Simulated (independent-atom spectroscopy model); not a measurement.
# X-ray reflectivity of HfO₂ / MgO

Calculated: specular X-ray reflectivity by Parratt recursion with Névot-Croce roughness and Henke factors; no beam divergence or background; θ is the grazing angle of incidence, not 2θ. Photon energy 17479.3 eV; layers from the top.

```
layer  density (g/cm³)  thickness (nm)  roughness of its top (nm)
 HfO₂             9.06            3.13                       0.72
  MgO             3.58       substrate                       0.76
```

```
θ (°)  log₁₀ R
  0.1    -0.05
 0.15    -0.62
  0.2    -1.05
 0.25    -1.39
  0.3    -1.72
 0.35    -2.05
  0.4    -2.40
 0.45    -2.78
  0.5    -3.19
 0.55    -3.67
  0.6    -4.20
 0.65    -4.74
  0.7    -5.05
 0.75    -5.10
  0.8    -5.14
 0.85    -5.25
  0.9    -5.43
 0.95    -5.66
    1    -5.95
 1.05    -6.29
  1.1    -6.68
 1.15    -7.11
  1.2    -7.59
 1.25    -8.09
  1.3    -8.54
 1.35    -8.86
```

The reflectivity stays below one half from 0.15° on. Away from its ends the grid shows no minima deeper than 0.02 in log₁₀ R, and log₁₀ R is -8.9 at 1.35°.
